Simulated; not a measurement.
CoSi:
```cif
data_Co4Si4
_chemical_formula_sum 'Co4 Si4'
_space_group_name_H-M_alt 'P213'
_space_group_IT_number 198
_space_group_name_Hall 'P 2ac 2ab 3'
_cell_length_a 4.38560
_cell_length_b 4.38560
_cell_length_c 4.38560
_cell_angle_alpha 90.000
_cell_angle_beta 90.000
_cell_angle_gamma 90.000
loop_
_atom_site_label
_atom_site_type_symbol
_atom_site_symmetry_multiplicity
_atom_site_Wyckoff_symbol
_atom_site_fract_x
_atom_site_fract_y
_atom_site_fract_z
_atom_site_occupancy
Co1 Co 4 a 0.14566 0.14566 0.14566 1
Si1 Si 4 a 0.84329 0.84329 0.84329 1
```

Relaxed with PBEsol.

Question: Decompose the optical modes at the zone centre into irreducible representations, and say which are infrared and Raman allowed.

Answer: Point group 23: Γ_opt = 2A + 2E + 5T. Infrared: T. Raman: A, E, T.

Question: Assign frequencies (DFPT, PBEsol (plane waves, PAW)).

Answer: A 200, E 218, T 234, T 256, T 323, E 326, T 367, A 374, T 437 cm⁻¹.

Space group P2_13. The PBEsol relaxation kept the symmetry of its start; of distortions, only those at the zone centre were tested. The workflow began spin-polarised and lost its moments. As this level gives no gap, phonon frequencies hold no LO–TO term and depend on the k-mesh and smearing (Fermi–Dirac, 0.1 eV here).

Potentials: the later of the program's two PAW sets.
